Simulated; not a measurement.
A plane-wave DFT run (scalar-relativistic PAW potentials unless the input names others): input and command.

```yaml
crystal:
  lattice:
    - [3.0864385517, -3.3060619522, 0.0]
    - [3.0864385517, 3.3060619522, 0.0]
    - [0.0, 0.0, 9.3470785702]
  atoms:
    - { symbol: Ca, position: [0.7419156012, 0.7419156012, 0.0] }
    - { symbol: Ca, position: [0.2580843988, 0.2580843988, 0.0] }
    - { symbol: Tl, position: [0.0, 0.0, 0.6817534508] }
    - { symbol: Tl, position: [0.0, 0.0, 0.3182465492] }
    - { symbol: "N", position: [0.0, 0.5, 0.8398143724] }
    - { symbol: "N", position: [0.5, 0.0, 0.1601856276] }
basis:
  ecutwfc: 420
kpoints:
  mp_grid: { grid: [8, 7, 5] }
hamiltonian:
  xc: pbe
scf:
  occupations: { method: gaussian, width: 0.1 }
  max_iter: 80
output:
  forces: true
  eigenvalues: true
  stress: true
```

```bash
dft run input.yaml --threads 1 --pin off --max-ram 2560MiB --backend cpu --events-out ev --progress --plain --runs-dir out
```

Abridged log:
```
Warning: crystal.symmetry: narrowed to the stabiliser of the k-point mesh — unitary ops 4 → 2; excluded 2 operations that carry a point of the 8×7×5 mesh (shift [0, 0, 0]) off the mesh (the run samples exactly the mesh kpoints.mp_grid names, as under crystal.symmetry.detect: false, and its converged state has the mesh's symmetry, not the crystal's; ε∞, the Born charges and the force constants of a linear response (`dielectric:` by the response, `phonons.method: dfpt`) are averaged over those of the crystal's operations that the state keeps within a tolerance, where `mesh_tensors`, `unaveraged_ ...
Basis set: ecut = 420 eV, 3727 PW (Γ), exchange–correlation on 64×64×128 points (8 copies of the dense FFT grid, shifted against one another)
Bands: 34, of which v1, the nominal top of the filled ones, is band 28 counted from 1 (27 counted from 0)
Symmetry: 2 space group operations
k-points: 87 of 280 (time reversal used)
SCF iter   1: F=—  HF=-27286.971297 eV  |F-HF|=—  |Δ(HF+E_count)|=         —  Δρ=4.97e-3  dr2=6.78e-2  ethr=1.77e-3  ⟨swp⟩=8.1  Hψ=14566  notcnv=0
SCF iter   2: F=—  HF=-27286.982108 eV  |F-HF|=—  |Δ(HF+E_count)|=   1.08e-2  Δρ=5.08e-3  dr2=7.72e-2  ethr=1.21e-4  ⟨swp⟩=2.0  Hψ=5817  notcnv=0  defer=100
SCF iter   3: F=—  HF=-27286.971503 eV  |F-HF|=—  |Δ(HF+E_count)|=   1.06e-2  Δρ=8.16e-4  dr2=2.11e-3  ethr=1.21e-4  ⟨swp⟩=2.0  Hψ=3761  notcnv=0  defer=100
SCF iter   4: F=—  HF=-27286.971505 eV  |F-HF|=—  |Δ(HF+E_count)|=   2.36e-6  Δρ=1.99e-4  dr2=1.33e-4  ethr=3.77e-6  ⟨swp⟩=2.7  Hψ=4542  notcnv=0  defer=100
SCF iter   5: F=—  HF=-27286.971500 eV  |F-HF|=—  |Δ(HF+E_count)|=   4.69e-6  Δρ=6.64e-5  dr2=1.20e-5  ethr=2.38e-7  ⟨swp⟩=2.0  Hψ=4442  notcnv=0  defer=100
SCF iter   6: F=—  HF=-27286.971524 eV  |F-HF|=—  |Δ(HF+E_count)|=   2.43e-5  Δρ=2.06e-5  dr2=1.23e-6  ethr=2.14e-8  ⟨swp⟩=2.0  Hψ=4560  notcnv=0  defer=81
SCF iter   7: F=—  HF=-27286.971525 eV  |F-HF|=—  |Δ(HF+E_count)|=   8.12e-8  Δρ=5.05e-6  dr2=1.01e-7  ethr=2.20e-9  ⟨swp⟩=2.1  Hψ=4450  notcnv=0  defer=81
SCF iter   8: F=-27286.971525 eV  HF=-27286.971525 eV  |F-HF|=6.96e-9  |Δ(HF+E_count)|=   2.42e-8  Δρ=2.14e-6  dr2=1.52e-8  ethr=1.79e-10  ⟨swp⟩=9.6  Hψ=12748  notcnv=0
SCF 1 converged in 8 iterations: F = -27286.971525 eV  dr2 = 1.52e-8
SCF converged after 8 iterations
Free energy (F): -27286.971525 eV
Harris-Foulkes:  -27286.971525 eV  (|F-HF|=6.96e-9)
Internal energy: -27286.962587 eV  (E = F + TS)
E sigma→0 (E₀):  -27286.967056 eV
Entropy (-TS):   -0.008937 eV (-1.490 meV/atom)
Fermi energy:    4.672987 eV
--- Forces (eV/Å), atoms counted from 1 ---
  atom   1  Ca    -0.00395045    -0.00149620    -0.00013488
  atom   2  Ca     0.00395045     0.00149620    -0.00013488
  atom   3  Tl     0.00000000     0.00000000    -0.00884449
  atom   4  Tl     0.00000000     0.00000000     0.00841875
  atom   5  N      0.00000000     0.00000000     0.00330178
  atom   6  N      0.00000000     0.00000000    -0.00257218
--- Stress (GPa, compression-positive) ---
       -0.008060       0.000750       0.000000
        0.000750       0.003978       0.000000
        0.000000       0.000000       0.047532
  P = ⅓ Tr σ = 0.0145 GPa (0.145 kbar)
```

One setting here is unusual or wrong in general: a mesh that breaks the symmetry (kpoints.mp_grid.grid: [8, 8, 4] → [8, 7, 5]). For this cell it did little harm to the result: the run converged in 8 SCF iterations with an energy at zero smearing 0.19 meV/atom above the reference's, pressure 0.01 GPa, largest force 0.009 eV/Å, no gap on the mesh. The program drops the symmetry operations that the mesh breaks, which leaves more k-points to solve, 87 here. A reference run on usual settings, whose relaxation ended at this geometry, converged, and the end of its own relaxation has pressure 0.00 GPa, largest force 0.005 eV/Å, no gap on the mesh.

The run took 57 s on 1 thread of Arm Neoverse V1, with other jobs on the host, peak memory 0.63 GiB.